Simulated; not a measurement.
Yb (fcc (Cu type)), relaxed with r²SCAN+D4 (plane waves, PAW): a = b = c = 5.1739 Å, α = β = γ = 90.00°.

The same phase is relaxed and computed with PBE+D3(BJ) in the same code. What is the cell now?

a = 5.089 Å, b = 5.089 Å, c = 5.089 Å, α = 90.00°, β = 90.00°, γ = 90.00°.

Caveat: both cells are much smaller than the measured one (a = 5.49 Å). The 4f shell is nearly full in both runs (about 13.8 electrons), and both ended non-magnetic. Relaxed far from the usual cell of the phase: Yb, fcc (Cu type) with r²SCAN+D4; Yb, fcc (Cu type) with PBE+D3(BJ). Began spin-polarised and lost the moments: Yb, fcc (Cu type) with r²SCAN+D4; Yb, fcc (Cu type) with PBE+D3(BJ). All cells were relaxed under the symmetry of their starts (and spin orders); stability against distortions was not tested throughout. No Hubbard U is applied. Scalar-relativistic: spin–orbit coupling is off unless named, which matters more the heavier the elements.

Potentials: the earlier of the program's two PAW sets. The files were generated under PBE; for other functionals the program regenerates the frozen cores, and for LDA and PBEsol the local potential too.

The program is a plane-wave DFT code.
